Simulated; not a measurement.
MgS:
```xyz
2
Lattice="0.0000 2.6026 2.6026 2.6026 0.0000 2.6026 2.6026 2.6026 0.0000" Properties=species:S:1:pos:R:3 pbc="T T T"
Mg     0.0000     0.0000     0.0000
S      2.6026     2.6026     2.6026
```

Relaxed with r²SCAN.

Give charges and volumes of the independent atoms from Bader basins, DFT-r²SCAN with PAW potentials.



```tsv
atom	Bader charge (e)	Bader volume (Å³)
Mg1	+1.71	5.6
S2	-1.71	29.6
```

Space group Fm-3m (rock salt). Symmetry was held in the r²SCAN relaxation.

Potentials: the earlier of the program's two PAW sets. The files were generated under PBE; for other functionals the program regenerates the frozen cores, and for LDA and PBEsol the local potential too.
